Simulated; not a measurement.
Clean, relaxed (110) surface of SiC, space group F-43m (No. 216) (top face towards +c; held atoms: 1, 2, 3, 4, 5, 6, 7, 8, 9, 10, 11, 12, 13, 14, 15, 16):

```
CELL_PARAMETERS angstrom
6.15000 0.00000 0.00000
0.00000 8.69741 0.00000
0.00000 0.00000 22.15000
ATOMIC_POSITIONS crystal
Si 0.25000 0.75000 0.36117
Si 0.25000 0.25000 0.36117
Si 0.75000 0.75000 0.36117
Si 0.75000 0.25000 0.36117
C 0.50000 0.12500 0.36117
C 0.50000 0.62500 0.36117
C 0.00000 0.12500 0.36117
C 0.00000 0.62500 0.36117
Si 0.50000 0.50000 0.43059
Si 0.50000 0.00000 0.43059
Si 0.00000 0.50000 0.43059
Si 0.00000 0.00000 0.43059
C 0.75000 0.87500 0.43059
C 0.75000 0.37500 0.43059
C 0.25000 0.87500 0.43059
C 0.25000 0.37500 0.43059
Si 0.75000 0.24583 0.49931
Si 0.75000 0.74583 0.49931
Si 0.25000 0.24583 0.49931
Si 0.25000 0.74583 0.49931
C 0.00000 0.62178 0.50075
C 0.00000 0.12178 0.50075
C 0.50000 0.62178 0.50075
C 0.50000 0.12178 0.50075
Si 0.00000 0.99821 0.57214
Si 0.00000 0.49821 0.57214
Si 0.50000 0.99821 0.57214
Si 0.50000 0.49821 0.57214
C 0.25000 0.37546 0.56996
C 0.25000 0.87546 0.56996
C 0.75000 0.37546 0.56996
C 0.75000 0.87546 0.56996
Si 0.25000 0.72278 0.62813
Si 0.25000 0.22278 0.62813
Si 0.75000 0.72278 0.62813
Si 0.75000 0.22278 0.62813
C 0.50000 0.12469 0.63992
C 0.50000 0.62469 0.63992
C 0.00000 0.12469 0.63992
C 0.00000 0.62469 0.63992
```

Theory: DFT PBE+D3(BJ), scalar-relativistic, plane waves, PAW. Plane waves to 420 eV, a k mesh through Γ of 3×2×1 on the computed 45-atom cell and Gaussian smearing (0.05 eV); no spin polarisation. A dipole correction removes the field between periodic images along c.

CCl4 is put on the top face, one molecule per 53.5 Å², and relaxed from 3 starts; the cell is lengthened along c to keep the vacuum. E_ads is per molecule, from the clean relaxed slab and the free relaxed molecule; negative means bound; no zero-point or thermal terms, forces under 0.04 eV/Å, and the free molecule is spin-polarised where open-shell. Heights count from the highest slab atom. Δp counts per cell along +c.

```csv
start,E_ads (eV),molecule,lowest atom's height (Å),shortest contact,Δp (e·Å)
"random tilt, lowest atom Cl over a bridge Si-C site",-0.62,whole,2.17,Cl–Si 2.50 Å,+0.278
"heteroatom down, lowest atom Cl over a top C site",-0.81,whole,1.81,Cl–Si 2.52 Å,+0.308
"flat, lowest atom Cl over a top C site",-0.62,whole,2.17,Cl–Si 2.50 Å,+0.276
```

Each end is the local minimum that its start leads to.

Wall times, where recorded: PBE+D3(BJ) cell relaxation (2 atoms), 2.2 s on 2 threads; PBE+D3(BJ) single point (3 runs, 5 to 45 atoms), 3.4 to 29 s each on 4 threads; PBE+D3(BJ) relaxation (4 runs, 40 to 45 atoms), 45 s to 19 min each on 4 threads. They ran on various AMD EPYC and Intel Xeon processors. Launch command of the longest: `dft run input.yaml --threads 4 --pin off --max-ram 10240MiB --backend cpu --events-out ev --progress --plain --runs-dir out`. The times give a sense of scale, and aren't a controlled comparison. The hosts were shared with other jobs. The program was a development build.
